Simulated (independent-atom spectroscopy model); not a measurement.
Model calculation of the angle-resolved photoelectron peak ratio of a uniform film on a substrate, with effective attenuation lengths from TPP-2M inelastic mean free paths (nominal band gaps) corrected for elastic scattering by the single-scattering albedo, Dirac-Hartree-Slater cross sections, magic-angle geometry in the dipole approximation. Angles are from the surface normal. Film TiSi₂ (3.93 g/cm³) on SiO₂ (2.2 g/cm³), photon energy 1486.7 eV, peaks Ti 2p3/2 (film) and O 1s (substrate).

Attenuation lengths: 1.86 nm for the film peak in the film, 1.74 nm for the substrate peak in the film and 2.59 nm in the substrate.

Task: The model is R = R∞·[1 − exp(−d/(L_f cos θ))]/exp(−d/(L_s cos θ)), with L_f and L_s the lengths of the film and substrate peaks in the film, and R∞ = 0.6468 the ratio of the two bulk signals. How thick is the film?

```
emission angle (°)  film/substrate ratio
                 0                  3.84
                10                  3.98
                20                  4.44
                30                  5.44
                40                  7.54
                45                  9.50
                50                  12.8
                55                  18.8
```

Result: d = 3.4 nm. At normal emission 1 − exp(−d/L_f) = 0.839 and exp(−d/L_s) = 0.141, which gives R ≈ 3.84.
